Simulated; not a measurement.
## Computed properties of Co6W7

Co$_{6}$W$_{7}$:
```yaml
crystal:
  lattice:
    - [2.38446, 1.37667, 8.58095]
    - [-2.38446, 1.37667, 8.58095]
    - [0.00000, -2.75334, 8.58095]
  atoms:
    - { symbol: W, position: [0.00000, 0.00000, 0.00000] }
    - { symbol: Co, position: [0.09145, 0.09145, 0.58140] }
    - { symbol: Co, position: [0.90855, 0.90855, 0.41860] }
    - { symbol: Co, position: [0.58140, 0.09145, 0.09145] }
    - { symbol: Co, position: [0.41860, 0.90855, 0.90855] }
    - { symbol: Co, position: [0.09145, 0.58140, 0.09145] }
    - { symbol: Co, position: [0.90855, 0.41860, 0.90855] }
    - { symbol: W, position: [0.16454, 0.16454, 0.16454] }
    - { symbol: W, position: [0.83546, 0.83546, 0.83546] }
    - { symbol: W, position: [0.34703, 0.34703, 0.34703] }
    - { symbol: W, position: [0.65297, 0.65297, 0.65297] }
    - { symbol: W, position: [0.45059, 0.45059, 0.45059] }
    - { symbol: W, position: [0.54941, 0.54941, 0.54941] }
```

Space group R-3m (No. 166); conventional cell a = 4.769 Å, b = 4.769 Å, c = 25.743 Å, α = 90.00°, β = 90.00°, γ = 120.00°.

Method: the unnamed program at the r²SCAN level (PAW). The cell and atoms are relaxed at this level. Other levels are named where they apply.

Cell and energy:

| Quantity | Result |
|---|---|
| Volume per atom | 13.00 Å³ |
| Density | 16.12 g/cm³ |
| Formation energy from the elements (no fitted shifts) | 0.087 eV/atom |

Electronic structure:

| Property | Result |
|---|---|
| Electronic character | metallic (no gap) |
| Density of states at the Fermi level | 0.90 states/eV per atom (mean over ±0.08 eV) |

Magnetism:

| Item | Value |
|---|---|
| Magnetic order | non-magnetic (starting moments vanished) |

Mechanics:

| Property | Result |
|---|---|
| Bulk modulus (Birch–Murnaghan fit) | 3190 kbar |
| Pressure derivative B′ | 4.4 |

Charges:

| Quantity | Value |
|---|---|
| Bader charges | W +0.21 to +0.40, Co -0.43 e |

The start of the workflow was typed in or built on a structure type; neither database checked (COD, Materials Project) lists it. Its standing as an ambient phase is unchecked. The r²SCAN relaxation kept the symmetry of its start; its stability against distortions is not shown here. The workflow began spin-polarised and lost its moments. Axis ratios of metals converge slowly with the k-mesh, so a and c are less sure than the volume. The references are the lowest solids computed at this level, not always the standard phases. Spin–orbit coupling is left out wherever it is not named.

Potentials: the earlier of the program's two PAW sets. The files were generated under PBE; for other functionals the program regenerates the frozen cores, and for LDA and PBEsol the local potential too.
